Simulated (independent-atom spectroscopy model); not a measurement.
## Mn₄BiSb₃: ion backscattering

Material: Mn₄BiSb₃, density 7.778 g/cm³ (from a DFT-relaxed cell). Calculated for a thin film: kinematic factor at the mean atomic weight, Rutherford cross section in the laboratory frame with L'Ecuyer screening, area = atoms × cross section. Energy loss, isotope splitting and nuclear resonances are left out, resolution is ideal, and atoms about as light as the ion give no peak.

Conditions: 3 MeV ⁷Li ions, scattering angle 170°.

```
energy (keV)  assignment  relative intensity  kinematic factor  cross section (b/sr)
        1802          Mn                31.4            0.6006                 0.793
        2386          Sb               100.0            0.7953                  3.37
        2626          Bi                87.9            0.8752                  8.88
```

Task: How do the shares of the listed intensity compare with the atomic fractions?

Result: Sb: 45.6 % of the intensity, 37.5 % of the atoms; Bi: 40.1 % of the intensity, 12.5 % of the atoms; Mn: 14.3 % of the intensity, 50.0 % of the atoms. The Rutherford cross section grows roughly as Z².
